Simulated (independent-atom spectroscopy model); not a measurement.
## X-ray reflectivity of Be / MoSe₂ / GaN

Calculated: specular X-ray reflectivity by Parratt recursion with Névot-Croce roughness and Henke factors; no beam divergence or background; θ is the grazing angle of incidence, not 2θ. Photon energy 10000 eV; layers from the top.

| layer | density (g/cm³) | thickness (nm) | roughness of its top (nm) |
| --- | --- | --- | --- |
| Be | 1.6 | 3.05 | 0.26 |
| MoSe₂ | 6.39 | 2.25 | 0.75 |
| GaN | 6.15 | substrate | 0.63 |

```tsv
θ (°)	log₁₀ R
0.1	-0.01
0.15	-0.01
0.2	-0.02
0.25	-0.05
0.3	-1.00
0.35	-1.58
0.4	-2.02
0.45	-2.40
0.5	-2.76
0.55	-3.09
0.6	-3.39
0.65	-3.60
0.7	-3.72
0.75	-3.78
0.8	-3.81
0.85	-3.84
0.9	-3.88
0.95	-3.94
1	-4.01
1.05	-4.10
1.1	-4.21
1.15	-4.33
1.2	-4.47
1.25	-4.62
1.3	-4.78
1.35	-4.96
1.4	-5.15
1.45	-5.34
1.5	-5.54
1.55	-5.72
1.6	-5.87
1.65	-5.98
1.7	-6.06
1.75	-6.11
1.8	-6.14
1.85	-6.17
1.9	-6.19
1.95	-6.22
2	-6.24
2.05	-6.27
2.1	-6.31
2.15	-6.35
2.2	-6.40
2.25	-6.45
2.3	-6.51
2.35	-6.58
2.4	-6.64
2.45	-6.71
2.5	-6.78
2.55	-6.84
2.6	-6.91
2.65	-6.97
2.7	-7.03
2.75	-7.09
2.8	-7.14
2.85	-7.20
2.9	-7.25
2.95	-7.31
3	-7.36
3.05	-7.42
```

The reflectivity stays below one half from 0.3° on. Away from its ends the grid shows no minima deeper than 0.02 in log₁₀ R, and log₁₀ R is -7.4 at 3.05°.
